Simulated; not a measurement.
rocksalt-structured GdO

Method: PBE, scalar-relativistic; collinear spin; PAW, 420 eV, Γ-centred 12×12×6 mesh, 0.05 eV Gaussian smearing; PAW files: the program's generated set soft_2.

```xyz
4
Lattice="0.0000 2.4520 2.4520 2.4520 0.0000 2.4520 4.9040 4.9040 0.0000" Properties=species:S:1:pos:R:3 pbc="T T T"
Gd    2.4520    2.4520    2.4520
O     0.0000    0.0000    0.0000
Gd    4.9040    4.9040    2.4520
O     2.4520    2.4520    0.0000
```

The start was a prototype's sites filled with these elements. The Crystallography Open Database lists the compound in space group F-43m, so this is a trial structure.

Magnetic state: antiferromagnetic, site spin moments Gd 6.76, -6.76 μB.

The cell above was scaled in volume, and shape and atoms were relaxed at each volume within its symmetry. Energies are counted from the cell above.

| V (Å³/atom) | ΔE (meV/atom) | P (GPa) | largest moment (μB) |
| --- | --- | --- | --- |
| 13.93 | 20.4 | 8.7 | 6.74 |
| 14.15 | 10.3 | 6.0 | 6.75 |
| 14.45 | 2.3 | 2.7 | 6.75 |
| 14.74 | 0.0 | 0.0 | 6.76 |
| 15.04 | 2.1 | -2.3 | 6.76 |
| 15.33 | 8.4 | -4.6 | 6.77 |
| 15.77 | ? | ? | ? |
| 16.22 | 50.1 | -10.0 | 6.78 |

(1) Fill in the withheld row.

(2) What do the points give for the equilibrium volume, the bulk modulus and its pressure derivative (third-order Birch–Murnaghan)?

Answers:

(1) ΔE (meV/atom): 25.5, P (GPa): -7.7, largest moment (μB): 6.77.

(2) V0 = 14.75 Å³/atom, B0 = 131 GPa, B0′ isn't fixed: the energies give 4.3, and a fit of the pressures differs by over 0.35.

B0·V0 = 130.6 GPa × 14.75 Å³ = 12.03 eV/atom sets the scale: near the minimum ΔE ≈ ½ B0 V0 x², with x = V/V0 − 1, and a pressure of 1.3 GPa squeezes the volume by about 1 %. At the ends of the curve: x = −5.6 % predicts 18.6 meV/atom and the run gives 20.4; x = +9.9 % predicts 59.4 meV/atom and the run gives 50.1. The lopsidedness is anharmonic: atoms resist being pushed together more than being pulled apart.

Without a U the 4f levels of Gd lie too near the Fermi level, so their share of the states there, and what hangs on it, is overstated. Spin–orbit coupling, which matters for such heavy elements, is left out. The run wasn't fully tested for a lower electronic state. Site moments are of spin, integrated over atomic spheres. The run is a metal.

Cost: 8 of the runs behind this (inputs of 4 atoms) took 16 to 57 s of wall time each (median 19 s), on 2 threads of Arm Neoverse V2. Launch command: `dft run input.yaml --threads 2 --pin off --max-ram 2662MiB --backend cpu --events-out ev --progress --plain --runs-dir out`. The hosts were shared, and the program was a development build.
